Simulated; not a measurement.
**Trial structures of InBiS3**

InBiS3 was placed in 5 structures, taken from a database of computed structures, borrowed from other compounds or built from prototypes, and relaxed with PBEsol and then r2SCAN+rVV10 in a PAW code, symmetry kept. Energies are static, from a final single point; gaps are the least over its mesh and special points. Computed values for non-magnetic cells; some structures come from databases, others from prototypes and may be hypothetical.

```tsv
start	ends in	volume (Å³/atom)	energy, r2SCAN+rVV10 (meV/atom)	gap, r2SCAN+rVV10 (eV)	shaken (PBEsol)
NaNbO3 type (No. 161)	R3c	24.61	23	1.58	not tested
NaNbO3 type (No. 148)	R-3	24.60	32	1.52	not tested
database cell P2_1/m (10 atoms)	P2_1/m	24.87	0	1.64	not tested
KZnF3 type (No. 221)	Pm-3m	27.20	806	metal	falls 661 meV
KNbO3 type (No. 160)	R3m	37.68	488	0.79	falls 403 meV
```
Energies count from the lowest cell; the last column tells what a randomly displaced small cell does when relaxed without symmetry, which tests only the distortions that fit it.

Of the symmetric cells the lowest is the one started from database cell P2_1/m (10 atoms), which ends in P2_1/m (No. 11), 23 meV an atom below the next (NaNbO3 type (No. 161)). Other structures, not tried here, could lie lower.

The falls are PBEsol's, in meV an atom on the shaken cell's own mesh; a cell that falls isn't a minimum, and its place in the table may change once it distorts.

The cells in order of energy (the first three):
- database cell P2_1/m (10 atoms): P2_1/m, 24.87 Å³ an atom. In is surrounded by 6 S at 2.61–2.71 Å; Bi is surrounded by 6 S at 2.69–2.98 Å; S is surrounded by 3 Bi at 2.69–2.73 Å; S is surrounded by 3 In at 2.61–2.71 Å and 2 Bi at 2.98 Å; S is surrounded by 3 In at 2.61 Å and 1 Bi at 2.94 Å.
- NaNbO3 type (No. 161): R3c, 24.61 Å³ an atom. In is surrounded by 6 S at 2.56–2.72 Å; Bi is surrounded by 6 S at 2.76–2.87 Å; S is surrounded by 2 In at 2.56–2.72 Å and 2 Bi at 2.76–2.87 Å.
- NaNbO3 type (No. 148): R-3, 24.60 Å³ an atom. In is surrounded by 6 S at 2.58–2.68 Å; Bi is surrounded by 6 S at 2.74–2.90 Å; S is surrounded by 2 In at 2.58–2.68 Å and 2 Bi at 2.74–2.90 Å.

The lowest symmetric cell:
```
In Bi S
1.0
     6.53052    0.00000   -0.06088
     0.00000    3.88773    0.00000
    -0.33058    0.00000    9.79716
In Bi S
2 2 6
Direct
  0.24369 0.75000 0.99431
  0.75631 0.25000 0.00569
  0.60788 0.75000 0.35083
  0.39212 0.25000 0.64917
  0.75278 0.25000 0.51820
  0.24722 0.75000 0.48180
  0.57257 0.75000 0.85139
  0.42743 0.25000 0.14861
  0.92619 0.75000 0.14750
  0.07381 0.25000 0.85250
```

Spin-orbit coupling is left out; in compounds of Pb, Bi, Tl or Hg it can lower a gap by up to about 1 eV, split its edges or invert the bands.

Wall times with 5 to 10 atoms in the input: r2SCAN+rVV10 single point (5 runs), 14 to 43 s each; PBEsol relaxation (7 runs), 5.1 s to 16 min each; r2SCAN+rVV10 relaxation (5 runs), 22 s to 3 min each. They ran on 2 to 4 threads of various Arm Neoverse and Intel Xeon processors. Launch command of the longest: `dft run input.yaml --threads 2 --pin off --max-ram 2211MiB --backend cpu --events-out ev --progress --plain --runs-dir out`. Each time covers all that its run computed. The hosts were shared, so the times are rough. The program was a development build.
